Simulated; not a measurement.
Input file for the program:

Input:
```yaml
crystal:
  lattice:
    - [4.007569043, 0.0, 0.0]
    - [0.0, 4.007569043, 0.0]
    - [0.0, 0.0, 11.3114716599]
  atoms:
    - { symbol: Ga, position: [0.0, 0.0, 0.7503984062] }
    - { symbol: As, position: [0.5, 0.0, 0.8752357296] }
    - { symbol: Ga, position: [0.5, 0.5, 0.0] }
    - { symbol: As, position: [0.0, 0.5, 0.1247642704] }
    - { symbol: Ga, position: [0.0, 0.0, 0.2496015938] }
    - { symbol: As, position: [0.5, 0.0, 0.3748693286] }
    - { symbol: Al, position: [0.5, 0.5, 0.5] }
    - { symbol: As, position: [0.0, 0.5, 0.6251306714] }
kpoints:
  mp_grid: { grid: [6, 6, 2] }
  band_path:
    path:
      - [[0.0, 0.0, 0.0], [0.0, 0.5, 0.0], [0.5, 0.5, 0.0], [0.0, 0.0, 0.0], [0.0, 0.0, 0.5], [0.0, 0.5, 0.5], [0.5, 0.5, 0.5], [0.0, 0.0, 0.5]]  # Γ-X-M-Γ-Z-R-A-Z
      - [[0.0, 0.5, 0.0], [0.0, 0.5, 0.5]]  # X-R
      - [[0.5, 0.5, 0.0], [0.5, 0.5, 0.5]]  # M-A
      - [VBM, CBM]
    npoints: 8
basis: { xc_grid: 2 }
hamiltonian:
  xc: pbesol
  pseudopotentials: { paw: { folder: ./paw }, kind: paw_fr }
magnetization: { noncollinear: true, spin_orbit: true }
scf:
  n_extra_bands: 16
  convergence: { dr2_threshold: 0.0000000001 }
  occupations: { method: gaussian, width: 0.01 }
checkpoint: { write: soc.run }
output: { eigenvalues: true }
```

Output (shortened):

```
Pseudopotentials: kind: paw_fr
Pseudopotential: Ga, paw, valence charge 13
Pseudopotential: As, paw, valence charge 15
Pseudopotential: Al, paw, valence charge 3
Functional definition: PBEsol
non-collinear run that drives no moment, with spin-orbit …
Crystal: 8 atoms, lattice volume = 181.669 Å³
Basis set: ecut = 420 eV, 3549 PW (Γ), exchange–correlation on 54×54×160 points (8 copies of the dense FFT grid, shifted against one another)
Bands: 118, of which v1, the nominal top of the filled ones, is band 102 counted from 1 (101 counted from 0)
Symmetry: 8 space group operations + 8 with time reversal
k-points: 20 of 72
Projection manifold: j_resolved (fully-relativistic pseudo-atomic orbitals)
PAW frozen core: Ga, regenerated for the run's functional, and the local potential with it
PAW frozen core: As, regenerated for the run's functional, and the local potential with it
PAW frozen core: Al, regenerated for the run's functional, and the local potential with it
Initial density: superposition of atomic densities (chi_scale 0.1, normalization cell, long waves kept (reshape's long-wave potential 0.11 eV rms))
Initial wavefunctions: pseudopotential atomic-orbital guess
Eigensolver: davidson
Functional: x = pbesol(κ = 0.804, μ = 0.12345679012345678), c = pbesol(β = 0.046)
SCF iter   1: F=—  HF=-31010.250016 eV  |F-HF|=—  |Δ(HF+E_count)|=         —  Δρ=4.26e-2  dr2=2.08e0  dr2_m=0.00e0 (ungated)  ethr=3.10e-3  |M|=0.00e0 ∫|m|=0.00e0 μB  |m|>n=0.0e0 m-floor=0.0e0 τ_xc=0.0e0  β_m=0.30  ⟨swp⟩=6.7  Hψ=10011  notcnv=0  defer=9
all-band conjugate gradients solve this SCF's bands
preconditioner: auto → Resta (q_TF=auto, 2.478 Å⁻¹)
spin=Noncollinear: Resta preconditioning applied to the charge; magnetization (m_x, m_y, m_z) channels mix plain (no charge-response kernel on spin).
SCF iter   2: F=—  HF=-31010.030555 eV  |F-HF|=—  |Δ(HF+E_count)|=   2.19e-1  Δρ=3.08e-2  dr2=1.16e0  dr2_m=0.00e0 (ungated)  ethr=2.04e-3  |M|=0.00e0 ∫|m|=0.00e0 μB  |m|>n=0.0e0 m-floor=0.0e0 τ_xc=0.0e0  β_m=0.65  ⟨swp⟩=1.9  Hψ=2828  notcnv=0  defer=166
SCF iter   3: F=—  HF=-31009.734102 eV  |F-HF|=—  |Δ(HF+E_count)|=   2.96e-1  Δρ=3.50e-3  dr2=3.31e-2  dr2_m=0.00e0 (ungated)  ethr=1.13e-3  |M|=0.00e0 ∫|m|=0.00e0 μB  |m|>n=0.0e0 m-floor=0.0e0 τ_xc=0.0e0  β_m=0.58  ⟨swp⟩=2.1  Hψ=2694  notcnv=0  defer=182
SCF iter   4: F=—  HF=-31009.720263 eV  |F-HF|=—  |Δ(HF+E_count)|=   1.38e-2  Δρ=2.02e-3  dr2=6.62e-3  dr2_m=0.00e0 (ungated)  ethr=3.25e-5  |M|=0.00e0 ∫|m|=0.00e0 μB  |m|>n=0.0e0 m-floor=0.0e0 τ_xc=0.0e0  β_m=0.74  ⟨swp⟩=3.0  Hψ=3686  notcnv=0  defer=182
SCF iter   5: F=—  HF=-31009.724396 eV  |F-HF|=—  |Δ(HF+E_count)|=   4.13e-3  Δρ=6.20e-4  dr2=1.19e-3  dr2_m=0.00e0 (ungated)  ethr=6.49e-6  |M|=0.00e0 ∫|m|=0.00e0 μB  |m|>n=0.0e0 m-floor=0.0e0 τ_xc=0.0e0  β_m=0.81  ⟨swp⟩=2.0  Hψ=3598  notcnv=0  defer=186
SCF iter   6: F=—  HF=-31009.724972 eV  |F-HF|=—  |Δ(HF+E_count)|=   5.76e-4  Δρ=2.12e-4  dr2=9.14e-5  dr2_m=0.00e0 (ungated)  ethr=1.16e-6  |M|=0.00e0 ∫|m|=0.00e0 μB  |m|>n=0.0e0 m-floor=0.0e0 τ_xc=0.0e0  β_m=0.79  ⟨swp⟩=2.0  Hψ=3383  notcnv=0  defer=186
SCF iter   7: F=—  HF=-31009.724991 eV  |F-HF|=—  |Δ(HF+E_count)|=   1.88e-5  Δρ=6.04e-5  dr2=4.56e-6  dr2_m=0.00e0 (ungated)  ethr=8.96e-8  |M|=0.00e0 ∫|m|=0.00e0 μB  |m|>n=0.0e0 m-floor=0.0e0 τ_xc=0.0e0  β_m=0.86  ⟨swp⟩=2.0  Hψ=3414  notcnv=0  defer=186
SCF iter   8: F=—  HF=-31009.725012 eV  |F-HF|=—  |Δ(HF+E_count)|=   2.10e-5  Δρ=2.59e-5  dr2=8.70e-7  dr2_m=0.00e0 (ungated)  ethr=4.47e-9  |M|=0.00e0 ∫|m|=0.00e0 μB  |m|>n=0.0e0 m-floor=0.0e0 τ_xc=0.0e0  β_m=0.79  ⟨swp⟩=2.0  Hψ=4386  notcnv=0  defer=186
SCF iter  14: F=-31009.725012 eV  HF=-31009.725012 eV  |F-HF|=1.09e-11  |Δ(HF+E_count)|=  4.73e-11  Δρ=8.07e-8  dr2=1.80e-11  dr2_m=0.00e0 (ungated)  ethr=1.00e-12  |M|=0.00e0 ∫|m|=0.00e0 μB  |m|>n=0.0e0 m-floor=0.0e0 τ_xc=0.0e0  ⟨swp⟩=7.6  Hψ=8889  notcnv=0
SCF 1 converged in 14 iterations: F = -31009.725012 eV  dr2 = 1.80e-11
NSCF: frozen V_eff on 40 k-points
NSCF: frozen V_eff on 40 k-points
NSCF: frozen V_eff on 40 k-points
NSCF: frozen V_eff on 27 k-points
NSCF: frozen V_eff on 17 k-points
NSCF: frozen V_eff on 5 k-points
NSCF: frozen V_eff on 5 k-points
NSCF: frozen V_eff on 5 k-points
NSCF: frozen V_eff on 5 k-points
NSCF: frozen V_eff on 5 k-points
NSCF: frozen V_eff on 84 k-points
SCF converged after 14 iterations
Magnetization: |M| = 0.0000 μB,  M = (+0.0000, +0.0000, +0.0000) μB
Absolute magnetization: 0.0000 μB (∫|m|)
  site 0: m = (+0.0000, +0.0000, +0.0000) μB, |m| = 0.0000 μB  (R = 1.01 Å)
  site 1: m = (+0.0000, +0.0000, +0.0000) μB, |m| = 0.0000 μB  (R = 1.01 Å)
  site 2: m = (+0.0000, +0.0000, +0.0000) μB, |m| = 0.0000 μB  (R = 1.01 Å)
  site 3: m = (+0.0000, +0.0000, +0.0000) μB, |m| = 0.0000 μB  (R = 1.01 Å)
  site 4: m = (+0.0000, +0.0000, +0.0000) μB, |m| = 0.0000 μB  (R = 1.01 Å)
  site 5: m = (+0.0000, +0.0000, +0.0000) μB, |m| = 0.0000 μB  (R = 1.01 Å)
  site 6: m = (+0.0000, +0.0000, +0.0000) μB, |m| = 0.0000 μB  (R = 1.01 Å)
  site 7: m = (+0.0000, +0.0000, +0.0000) μB, |m| = 0.0000 μB  (R = 1.01 Å)
Free energy (F): -31009.725012 eV
Harris-Foulkes:  -31009.725012 eV  (|F-HF|=1.09e-11)
Internal energy: -31009.725012 eV  (E = F + TS)
E sigma→0 (E₀):  -31009.725012 eV
Fermi energy:    7.716072 eV
--- Per-component energies (eV) ---
  E_band       = -1258.466298
  E_kinetic    = 750.201856
  E_local      = -14214.908404  (includes V_loc(G=0)·N_el)
  E_nonlocal   = -1832.002031
  E_hartree    = 8105.490823
  E_xc         = -505.903170
  E_vxc        = -492.590767  (∫ρ·V_xc dr)
  E_paw        = -14200.384789  (= ΣΔE_a)
  E_vpaw       = -1680.147935  (= ΣTr[D̂ρ^β])
  E_aug_tail   = -0.000785  (compensation charges beyond the density's cutoff)
  E_ewald      = -9118.713899
  E_core_change = 6.495389  (= ΣΔE_core)
  E_smearing   =  0.000000  (= −TS)
  E_closure    = 0.000000  (closes the sum)
  Σ components = -31009.725012   (vs F -31009.725012, Δ=0.00e0)
  [band-id]    e_kinetic+e_local+e_nonlocal+2·e_hartree+e_vxc+e_vpaw+e_augmentation_tail = -1258.466422   (vs E_band -1258.466298, Δ=-1.24e-4)
--- Band table (eV; the first three rows and the last of 20) ---
  k-point 0: bands = ["-28.1888", "-28.1888", "-28.1884", "-28.1884", "-28.1878", "-28.1878", "-28.1876", "-28.1876", "-28.0431", "-28.0431", "-28.0430", "-28.0430", "-28.0225", "-28.0225", "-28.0224", "-28.0224", "-27.4644", "-27.4644", "-27.4640", "-27.4640", "-27.4594", "-27.4594", "-27.4592", "-27.4592", "-27.4580", "-27.4580", "-27.4577", "-27.4577", "-27.3202", "-27.3202", "-27.3201", "-27.3201", "-27.3024", "-27.3024", "-27.3019", "-27.3019", "-27.2928", "-27.2928", "-27.2928", "-27.2928", "-7.6629", "-7.6629", "-7.6550", "-7.6550", "-7.6285", "-7.6285", "-7.6272", "-7.6272", "-7.6240", "-7.6240", "-7.6034", "-7.6034", "-7.2214", "-7.2214", "-7.2203", "-7.2203", "-7.1993", "-7.1993", "-7.1572", "-7.1572", "-7.1570", "-7.1570", "-7.1530", "-7.1530", "-7.1511", "-7.1511", "-7.1383", "-7.1383", "-7.1303", "-7.1303", "-5.2279", "-5.2279", "-4.4017", "-4.4017", "-4.2274", "-4.2274", "-2.8467", "-2.8467", "0.8113", "0.8113", "3.2080", "3.2080", "3.6340", "3.6340", "4.6839", "4.6839", "4.7779", "4.7779", "5.5721", "5.5721", "5.6550", "5.6550", "5.6988", "5.6988", "5.7996", "5.7996", "7.0690", "7.0690", "7.3913", "7.3913", "7.4000", "7.4000", "8.0322", "8.0322", "8.6458", "8.6458", "9.0073", "9.0073", "9.2506", "9.2506", "9.5151", "9.5151", "10.6001", "10.6001", "10.6467", "10.6467", "11.0281", "11.0281"]
  k-point 1: bands = ["-28.1888", "-28.1888", "-28.1884", "-28.1884", "-28.1878", "-28.1878", "-28.1876", "-28.1876", "-28.0431", "-28.0431", "-28.0430", "-28.0430", "-28.0225", "-28.0225", "-28.0224", "-28.0224", "-27.4644", "-27.4644", "-27.4640", "-27.4640", "-27.4594", "-27.4594", "-27.4592", "-27.4592", "-27.4580", "-27.4580", "-27.4577", "-27.4577", "-27.3202", "-27.3202", "-27.3201", "-27.3201", "-27.3024", "-27.3024", "-27.3019", "-27.3019", "-27.2928", "-27.2928", "-27.2928", "-27.2928", "-7.6636", "-7.6636", "-7.6540", "-7.6540", "-7.6289", "-7.6289", "-7.6271", "-7.6271", "-7.6240", "-7.6240", "-7.6034", "-7.6034", "-7.2223", "-7.2223", "-7.2191", "-7.2191", "-7.1997", "-7.1997", "-7.1573", "-7.1573", "-7.1568", "-7.1568", "-7.1528", "-7.1528", "-7.1514", "-7.1514", "-7.1383", "-7.1383", "-7.1303", "-7.1303", "-5.0759", "-5.0759", "-4.8909", "-4.8909", "-3.4678", "-3.4678", "-3.3420", "-3.3420", "1.4583", "1.4583", "1.8725", "1.8725", "4.9016", "4.9016", "4.9474", "4.9474", "4.9990", "4.9990", "5.0649", "5.0649", "5.2483", "5.2483", "5.6452", "5.6452", "6.5104", "6.5104", "6.6617", "6.6617", "6.6792", "6.6792", "6.8415", "6.8415", "8.6256", "8.6256", "8.8299", "8.8299", "9.5044", "9.5044", "9.5267", "9.5267", "9.6792", "9.6792", "10.1777", "10.1777", "10.4413", "10.4413", "10.4844", "10.4844"]
  k-point 2: bands = ["-28.1888", "-28.1888", "-28.1885", "-28.1884", "-28.1877", "-28.1877", "-28.1876", "-28.1875", "-28.0431", "-28.0431", "-28.0430", "-28.0429", "-28.0225", "-28.0224", "-28.0224", "-28.0223", "-27.4644", "-27.4643", "-27.4640", "-27.4639", "-27.4593", "-27.4593", "-27.4592", "-27.4591", "-27.4580", "-27.4579", "-27.4577", "-27.4577", "-27.3202", "-27.3201", "-27.3200", "-27.3199", "-27.3024", "-27.3024", "-27.3020", "-27.3019", "-27.2928", "-27.2928", "-27.2927", "-27.2926", "-7.6749", "-7.6635", "-7.6498", "-7.6458", "-7.6331", "-7.6309", "-7.6290", "-7.6271", "-7.6269", "-7.6182", "-7.6070", "-7.6002", "-7.2430", "-7.2349", "-7.2066", "-7.2048", "-7.2047", "-7.1928", "-7.1642", "-7.1622", "-7.1608", "-7.1583", "-7.1530", "-7.1525", "-7.1512", "-7.1509", "-7.1401", "-7.1380", "-7.1316", "-7.1271", "-5.0200", "-5.0195", "-4.2377", "-4.2358", "-4.0739", "-4.0714", "-2.8394", "-2.8390", "0.8757", "0.9101", "2.5894", "2.6141", "2.9470", "2.9650", "3.9032", "3.9541", "4.9164", "4.9207", "5.2857", "5.3244", "5.4796", "5.5452", "5.5820", "5.6103", "5.7591", "5.7811", "5.8640", "5.8710", "6.6123", "6.6614", "7.2034", "7.2082", "8.9557", "8.9632", "9.3230", "9.3508", "9.7249", "9.7559", "10.0108", "10.0173", "10.5035", "10.5313", "11.0761", "11.1031", "11.1087", "11.1435", "11.3098", "11.3218"]
  k-point 19: bands = ["-28.1886", "-28.1886", "-28.1885", "-28.1885", "-28.1872", "-28.1872", "-28.1872", "-28.1872", "-28.0429", "-28.0429", "-28.0427", "-28.0427", "-28.0223", "-28.0223", "-28.0220", "-28.0220", "-27.4639", "-27.4639", "-27.4638", "-27.4638", "-27.4590", "-27.4590", "-27.4589", "-27.4589", "-27.4577", "-27.4577", "-27.4576", "-27.4576", "-27.3199", "-27.3199", "-27.3193", "-27.3193", "-27.3024", "-27.3024", "-27.3023", "-27.3023", "-27.2925", "-27.2925", "-27.2917", "-27.2917", "-7.6820", "-7.6820", "-7.6667", "-7.6667", "-7.6367", "-7.6367", "-7.6340", "-7.6340", "-7.6060", "-7.6060", "-7.5964", "-7.5964", "-7.2517", "-7.2517", "-7.2253", "-7.2253", "-7.1884", "-7.1884", "-7.1725", "-7.1725", "-7.1514", "-7.1514", "-7.1503", "-7.1503", "-7.1468", "-7.1468", "-7.1301", "-7.1301", "-7.1272", "-7.1272", "-2.8618", "-2.8618", "-2.8613", "-2.8613", "-2.7951", "-2.7951", "-2.7948", "-2.7948", "0.6444", "0.6444", "0.6746", "0.6746", "0.6816", "0.6816", "1.7187", "1.7187", "4.1547", "4.1547", "4.2126", "4.2126", "4.2937", "4.2937", "4.3052", "4.3052", "4.3415", "4.3415", "4.3586", "4.3586", "4.4053", "4.4053", "4.4148", "4.4148", "9.5957", "9.5957", "9.6174", "9.6174", "9.8222", "9.8222", "9.8887", "9.8887", "9.8984", "9.8984", "10.1044", "10.1044", "10.1346", "10.1346", "10.5814", "10.5814"]
  band table: 118 of 118 bands, residual norms ≤ 1.0e-3 eV
```

Cost: very roughly 20 core-minutes on shared cores.

Space group P-4m2. The start of the workflow was typed in or built on a structure type; neither database checked (COD, Materials Project) lists it. Whether it is the stable phase at ambient conditions was not checked. Symmetry was held in the PBEsol relaxation; whether a distortion lowers the energy is not shown.

Potentials: the earlier of the program's two PAW sets. The files were generated under PBE; for other functionals the program regenerates the frozen cores, and for LDA and PBEsol the local potential too.

The program is a plane-wave DFT code.
